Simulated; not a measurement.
NiO (nearly rock salt, R-3m) at seven volumes, DFT-PBE with PAW potentials, shape and atoms relaxed at each. One row is withheld.

| V (Å³/atom) | P (GPa) |
|---|---|
| 8.381 | ? |
| 8.657 | 13.77 |
| 8.933 | 6.32 |
| 9.209 | 0.01 |
| 9.486 | -5.34 |
| 9.762 | -9.86 |
| 10.038 | -13.69 |

### Question
Fit the shown pressures and predict the withheld one.

### Answer
P = (3/2)B₀(x^(7/2) − x^(5/2))[1 + (3/4)(B′ − 4)(x − 1)] with x = (V₀/V)^(2/3). Least squares on the six rows gives V₀ = 9.210 Å³/atom, B₀ = 193 GPa, B′ = 4.55. At V = 8.381, x = 1.0649 and P = 22.58 GPa. The run itself gave 22.58 GPa.

The cell lies within 0.08 Å of space group Fm-3m (rock salt); the antiferromagnetic order, with spins alternating between planes stacked along the cube's body diagonal, lowers the symmetry to rhombohedral. The PBE relaxation kept the symmetry of its start, as lowered by the spin order; of distortions, only those at the zone centre were tested. The final state is antiferromagnetic, chosen from 3 collinear starts compared on coarse meshes (ties went to the first, and starts can fall back to one state), not a proven ground state. Textbook magnetic order: antiferromagnetic. No Hubbard U is applied.

Potentials: the later of the program's two PAW sets.
